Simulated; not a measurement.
SnSe in space group Cmcm (No. 63; Sn on 4c, Se on 4c), plane-wave PAW r²SCAN+D4, all energies at zero smearing, with the estimated change up to a 700 eV cutoff added, with one set of potentials and settings (totals compare only within such a set). Cell of 4 atoms (2 Sn, 2 Se): -23035.454 eV.

| element | reference phase | E (eV/atom) |
|---|---|---|
| Sn | Fd-3m, 2 atoms in the cell | -6038.7502 |
| Se | P3_121, 3 atoms in the cell | -5478.2513 |

Formation energy per atom, worked out: (-23035.454 − 2×(-6038.7502) − 2×(-5478.2513))/4 = -0.363 eV/atom (-35 kJ per mol of atoms), at 0 K, without zero-point energy or fitted corrections.

This is a known high-temperature phase of the composition, computed here at zero pressure and temperature. The cell was relaxed with r²SCAN+D4 under the symmetry of its start. At this level the phase is dynamically unstable (imaginary phonons). The references are the lowest solids computed at this level, not always the standard phases. Spin–orbit coupling is left out wherever it is not named.

Potentials: the later of the program's two PAW sets.
